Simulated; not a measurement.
NiO (nearly rock salt), relaxed with PBE (plane waves, PAW): a = 2.9715 Å, b = 2.9715 Å, c = 7.2311 Å, α = 90.00°, β = 90.00°, γ = 120.00°.

```
Quantity                                                                            Value
---------------------------  ------------------------------------------------------------
gap (eV)                                                                             0.94
ΔH_f (eV/atom)                                                                      -0.61
spin order and moments (μB)  antiferromagnetic; net 0.00 per atom; largest site about 1.3
```

### Question
The same phase is relaxed and computed with r²SCAN in the same code. What are the cell and these values now?

### Answer
a = b = 2.949 Å, c = 7.194 Å, α = β = 90.00°, γ = 120.00°.

- gap (eV): 2.39
- ΔH_f (eV/atom): -1.15
- spin order and moments (μB): antiferromagnetic; net 0.00 per atom; largest site about 1.5

Spin orders computed, not proven ground states: NiO, nearly rock salt with PBE antiferromagnetic; NiO, nearly rock salt with r²SCAN antiferromagnetic. All cells were relaxed under the symmetry of their starts (and spin orders); stability against distortions was not tested throughout. No Hubbard U is applied.

Potentials: the earlier of the program's two PAW sets. The files were generated under PBE; for other functionals the program regenerates the frozen cores, and for LDA and PBEsol the local potential too.

The program is a plane-wave DFT code.

Formation energies count from the lowest solids of the elements computed at the same level, not from gases.
